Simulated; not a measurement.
**Point defect: Ni on a Te site in Te$_{2}$Mo**

These are results of DFT PBE+D3(BJ), scalar-relativistic, plane waves, PAW, not measurements. Settings: 420 eV cutoff, 2×2×2 k-mesh, Gaussian smearing of 0.01 eV, collinear spin.

Host crystal, relaxed:

```yaml
crystal:
  lattice:
    - [3.49697, 0.00000, 0.00000]
    - [-1.74849, 3.02847, 0.00000]
    - [0.00000, 0.00000, 13.70217]
  atoms:
    - { symbol: Te, position: [0.33333, 0.66667, 0.11737] }
    - { symbol: Te, position: [0.66667, 0.33333, 0.61742] }
    - { symbol: Te, position: [0.66667, 0.33333, 0.88263] }
    - { symbol: Te, position: [0.33333, 0.66667, 0.38258] }
    - { symbol: Mo, position: [0.33333, 0.66667, 0.75002] }
    - { symbol: Mo, position: [0.66667, 0.33333, 0.24998] }
```

Supercell of 42 atoms, rows in host cell vectors: -1 -3 0; 3 2 0; 0 0 1. Atoms relax at the host's cell, keeping the symmetry that the supercell leaves at the site. The cell is small, so energies carry finite-size errors of tenths of an eV. The host's Kohn–Sham gap is 0.60 eV. Atoms are taken from and returned to the elements' standard states. Charged cells are corrected for image charges with the computed static dielectric tensor (mean 19.4) and aligned with the host's potential at far atoms (alignment terms reach 0.20 eV; the program doubts the alignment in some charges, where it is up to 0.20 eV). No band-filling term is added, and the Fermi level counts from the host's valence band top.

Spin-orbit coupling is left out, which matters for the bands and energies of heavy elements. Starting moments were lost in some runs.

Defect: Ni on a Te site set at (0.333, 0.667, 0.117) of the host cell. Before relaxation its nearest neighbours are 3 Mo at 2.72 Å.

```json
{"charge": "+1", "E_f at the valence band top (eV)": "2.92", "over the neutral state (eV)": "0.14", "moment (μB)": "0.50", "largest move (Å)": "0.29", "atoms near the site": "3 Mo at 2.52 Å"}
{"charge": "0", "E_f at the valence band top (eV)": "2.79", "over the neutral state (eV)": "0.00", "moment (μB)": "0.00", "largest move (Å)": "0.23", "atoms near the site": "3 Mo at 2.52 Å"}
{"charge": "-1", "E_f at the valence band top (eV)": "3.52", "over the neutral state (eV)": "0.73", "moment (μB)": "1.00", "largest move (Å)": "0.31", "atoms near the site": "3 Mo at 2.51 Å, 1 Te at 3.33 Å"}
```

Among the charges computed the stable one is 0 at the valence band top and stays so across the gap. In charge +1, -1 the extra carrier would gain by moving to a band edge of the host, so it isn't bound in the gap. In charge +1, -1 the cell has partly filled bands: a level of the defect may be part filled, the carrier may sit in the host's bands, or levels may cross between the k points, so transitions that involve it are doubtful. Without the alignment that the program doubts, the level (0/-1) would lie at 0.54 eV, inside the gap, so these runs don't decide whether the defect changes charge there. Fractional moments come from partly filled bands of the small cell.

Wall times with 42 atoms in the input, where recorded: PBE+D3(BJ) single point, 14 s; PBE+D3(BJ) relaxation (3 runs), 5.4 to 8.5 min each. They ran on 4 threads of Intel Xeon 6975P-C (Granite Rapids). Launch command: `dft run input.yaml --threads 4 --pin off --max-ram 10240MiB --backend cpu --events-out ev --progress --plain --runs-dir out`. The times give a sense of scale, and aren't a controlled comparison. The machines were shared, so the times are rough. The program was a development build.
